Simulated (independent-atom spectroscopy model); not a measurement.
**Ion backscattering of Na₄MgNi₄O₁₀**

Material: Na₄MgNi₄O₁₀, density 4.23 g/cm³ (from a DFT-relaxed cell). Simulated ion backscattering from a thin film (Rutherford cross sections with L'Ecuyer screening, mean atomic weights, no energy loss or resonances); ideal resolution, and atoms about as light as the ion give no peak.

Input settings:

```yaml
task: "rbs"
elements: ["Na", "Mg", "Ni", "O"]
counts: [4, 1, 4, 10]
density: 4.23   # g/cm^3
ion: "He"
ion_energy: 2.0   # MeV
scattering_angle: 170   # deg
```

Conditions: 2 MeV ⁴He ions, scattering angle 170°.

| energy (keV) | assignment | relative intensity | kinematic factor | cross section (b/sr) |
| --- | --- | --- | --- | --- |
| 725 | O | 18.2 | 0.3625 | 0.0741 |
| 995 | Na | 14.7 | 0.4974 | 0.150 |
| 1034 | Mg | 4.4 | 0.5170 | 0.179 |
| 1525 | Ni | 100.0 | 0.7625 | 1.02 |
